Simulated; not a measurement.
Be₁₂W (space group I4/mmm)

```
CELL_PARAMETERS angstrom
     -2.09191     3.58496     3.58529
      2.09191    -3.58496     3.58529
      2.09191     3.58496    -3.58529
ATOMIC_POSITIONS crystal
  Be 0.35071 0.00000 0.35071
  Be 0.64929 0.00000 0.64929
  Be 0.50000 0.00000 0.00000
  Be 0.00000 0.00000 0.50000
  Be 0.64927 0.64927 0.00000
  Be 0.35073 0.35073 0.00000
  Be 0.78961 0.50000 0.28961
  Be 0.21039 0.50000 0.71039
  Be 0.00000 0.50000 0.00000
  Be 0.50000 0.50000 0.50000
  Be 0.78930 0.28930 0.50000
  Be 0.21070 0.71070 0.50000
  W  0.00000 0.00000 0.00000
```

Equation-of-state scan: isotropic scaling of the cell above, V₀ being its volume. The atoms relax within the cell's symmetry.

The numbers are results of PBEsol (plane waves to 420 eV, PAW, scalar-relativistic), not measurements. k mesh 10×10×10 (Γ-centred), Fermi-Dirac smearing 0.05 eV. Stress and pressure are positive under compression. Be12W is run without spin polarisation. Be12W was relaxed with its symmetry unable to fall. Spin-orbit coupling is left out, though W is heavy. The relaxation of Be12W began in C2/m and ended in this group. This structure of Be12W comes from the Materials Project and wasn't matched to a measured cell, so whether it has been observed is unchecked.

At one point of the scan the stress tensor (GPa) is:

```
    4.6      0.0      0.0
    0.0      4.8      0.0
    0.0      0.0      4.8
```

Task: Which point is it?
A) V/V₀ = 0.970
B) V/V₀ = 0.990
C) V/V₀ = 0.940
D) V/V₀ = 0.950

Result: A, V/V₀ = 0.970

(A scan under strain: stresses follow from slopes of the energy per volume, elastic moduli from its curvatures.)
